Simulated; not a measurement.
# Property card for CsCl

CsCl:
Space group Fm-3m (No. 225); a = 7.0062 Å, b = 7.0062 Å, c = 7.0062 Å, α = 90.00°, β = 90.00°, γ = 90.00°

```csv
atom,site,symmetry,x,y,z
Cs,4a,m-3m,0.0000,0.0000,0.0000
Cl,4b,m-3m,0.5000,0.5000,0.5000
```
(The calculation used a cell of 2 atoms; values per cell refer to that cell.)

Space group Fm-3m (No. 225), rock salt; conventional cell a = 7.006 Å, b = 7.006 Å, c = 7.006 Å, α = 90.00°, β = 90.00°, γ = 90.00°.

Method: DFT-r²SCAN with PAW potentials. Structure relaxed to zero pressure with the same functional. Other levels are named where they apply.

### Cell and energy

```yaml
volume_per_atom: 42.99 Å³
density: 3.25 g/cm³
Formation energy from the elements (no fitted shifts): -2190 meV/atom
```

### Electronic structure

```yaml
band_gap: 5.48 eV (smallest direct gap 5.51 eV)
valence_band_maximum: at X
conduction_band_minimum: at Γ
electron_effective_mass: 0.42 mₑ (isotropic)
Electron effective mass with spin–orbit coupling: 0.42 mₑ (isotropic)
Hole effective mass with spin–orbit coupling: 1.4, 1.4, 11 mₑ (principal values)
HSE06 gap on the r²SCAN cell: 6.17 eV
Gap with spin–orbit coupling: 5.41 eV
```

### Mechanics

```yaml
Bulk modulus (Birch–Murnaghan fit): 14.3 GPa
Pressure derivative B′: 5.2
Elastic constants (relaxed ions, GPa): C11 = 33.6, C12 = 4.6, C44 = 3.2
mechanical_stability: stable (all eigenvalues of C positive)
hill_bulk_and_shear_moduli: 14.3 and 6.2 GPa
Young's modulus: 16.1 GPa
Poisson's ratio: 0.31
debye_temperature_from_the_elastic_constants: 131 K
```

### Dielectric response

```yaml
Electronic dielectric constant ε∞ (DFPT): 2.32
Static dielectric constant ε0 (ions relaxed, cell fixed): 5.39
Born charges (a third of the trace): Cs +1.23, Cl -1.23 e
```

### Phonons

```yaml
Highest zone-centre frequency (without LO–TO term): 100 cm⁻¹
zone_centre_stability: no imaginary mode at Γ
```

### Charges

```yaml
bader_charges: Cs +0.86, Cl -0.86 e
```

The workflow started from a Materials Project entry (that database holds measured and hypothetical structures alike); the Crystallography Open Database files this formula in space group No. 225, but the cells were not matched. It is not the phase usual at ambient conditions (space group No. 221). The cell was relaxed with r²SCAN under the symmetry of its start. The references are the lowest solids computed at this level, not always the standard phases (solids in place of the gases). Spin–orbit coupling is left out wherever it is not named.

Potentials: the earlier of the program's two PAW sets.
